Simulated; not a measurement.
An input:

Input:
```yaml
crystal:
  lattice:
    - [0.0, 3.31661, 3.31661]
    - [3.31661, 0.0, 3.31661]
    - [3.31661, 3.31661, 0.0]
  atoms:
    - { symbol: In, position: [0.0, 0.0, 0.0] }
    - { symbol: Sb, position: [0.25, 0.25, 0.25] }
kpoints:
  mp_grid: { grid: [11, 11, 11] }
basis: { xc_grid: 2 }
hamiltonian:
  xc: pbe
  pseudopotentials: { paw: { folder: ./paw }, kind: paw }
scf:
  occupations: { method: gaussian, width: 0.05 }
relax:
  f_tol: 0.01
  max_steps: 60
  cell: { stress_tol: 0.004 }
output: { eigenvalues: true }
```

Question: How many symmetry operations and irreducible k-points will the run report?

Answer: 24 operations, 56 of 1331 k-points.

Question: With a cutoff of 420 eV, how many plane waves at Γ?

Answer: 1411.

It took very roughly 40 core-seconds on shared server cores.

Space group F-43m (zinc blende). The cell was relaxed with PBE under the symmetry of its start. Scalar-relativistic: spin–orbit coupling is off unless named, which matters more the heavier the elements.

Potentials: the earlier of the program's two PAW sets.

The program is a plane-wave DFT code.
